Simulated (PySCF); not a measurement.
**Data sheet of F3Zr+ (SMILES [F][Zr+]([F])[F])**

**Molecular properties.** Highest occupied level: -20.26 eV (M06-2X/def2-TZVPD, PySCF) [1]. Highest occupied level: -16.24 eV (PBE/def2-TZVPD, PySCF) [1]. Highest occupied level: -16.67 eV (r2SCAN/def2-TZVPD, PySCF) [1]. Mean static polarisability: 26.4 bohr³ (M06-2X/def2-TZVPD, PySCF) [1]. Mean static polarisability: 29.4 bohr³ (PBE/def2-TZVPD, PySCF) [1]. Mean static polarisability: 28.1 bohr³ (r2SCAN/def2-TZVPD, PySCF) [1]. Orbital gap: 11.12 eV (M06-2X/def2-TZVPD, PySCF) [1]. Orbital gap: 5.79 eV (PBE/def2-TZVPD, PySCF) [1]. Orbital gap: 6.61 eV (r2SCAN/def2-TZVPD, PySCF) [1].

[1] gas phase, geometry B3LYP-D3(BJ)/def2-TZVP.

Read each number with its level of theory.
